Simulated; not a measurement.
An input:

Input:
```yaml
crystal:
  lattice:
    - [-2.1613417644, 3.0481029294, 6.4800008519]
    - [2.1613417644, -3.0481029294, 6.4800008519]
    - [2.1613417644, 3.0481029294, -6.4800008519]
  atoms:
    - { symbol: In, position: [0.0, 0.0, 0.0] }
    - { symbol: In, position: [0.6595080527, 0.6595080527, 0.0] }
    - { symbol: In, position: [0.3404919473, 0.3404919473, 0.0] }
    - { symbol: Sb, position: [0.5, 0.0, 0.5] }
    - { symbol: Te, position: [0.1714387146, 0.6714387146, 0.5] }
    - { symbol: Te, position: [0.8285612854, 0.3285612854, 0.5] }
kpoints:
  mp_grid: { grid: [12, 12, 12] }
  band_path:
    path:
      - [[0.0, 0.0, 0.0], [0.5, 0.5, -0.5], [0.2778122916, 0.7221877084, -0.2778122916]]  # Γ-X-F_2
      - [[-0.2778122916, 0.2778122916, 0.2778122916], [0.0, 0.0, 0.0], [0.3053157926, -0.3053157926, 0.3053157926]]  # Σ_0-Γ-Y_0
      - [[0.6946842074, 0.3053157926, -0.3053157926], [0.5, 0.5, -0.5]]  # U_0-X
      - [[0.0, 0.0, 0.0], [0.0, 0.5, 0.0], [0.25, 0.25, 0.25], [0.5, 0.0, 0.0], [0.0, 0.0, 0.0], [0.0, 0.0, 0.5], [0.25, 0.25, 0.25]]  # Γ-R-W-S-Γ-T-W
    npoints: 10
basis: { xc_grid: 2 }
hamiltonian:
  xc: pbesol
  pseudopotentials: { kind: paw }
scf:
  n_extra_bands: 12
  convergence: { dr2_threshold: 0.0000000001 }
  occupations: { method: gaussian, width: 0.05 }
checkpoint: { write: metal.run }
output:
  forces: true
  stress: true
  eigenvalues: true
  cutoff_correction: 700 eV
  dos:
    e_range: [-15.0, 12.0]
    de: 0.05
    nscf_kmesh: { grid: [18, 18, 18] }
    projected: { site_lists: { cell: [In, Sb, Te] } }
```

How many symmetry operations and irreducible k-points will the run report?

8 operations, 280 of 1728 k-points.

With a cutoff of 420 eV, how many plane waves at Γ?

3365.

It took very roughly 11 core-minutes on shared server cores.

Space group Immm. The first step of the workflow began from a Materials Project structure, measured or hypothetical; the Crystallography Open Database copy checked does not list it. Whether it is the stable phase at ambient conditions was not checked. Symmetry was held in the PBEsol relaxation; its stability against distortions is not shown here. Scalar-relativistic: spin–orbit coupling is off unless named, which matters more the heavier the elements.

Potentials: the later of the program's two PAW sets.

The program is a plane-wave DFT code.
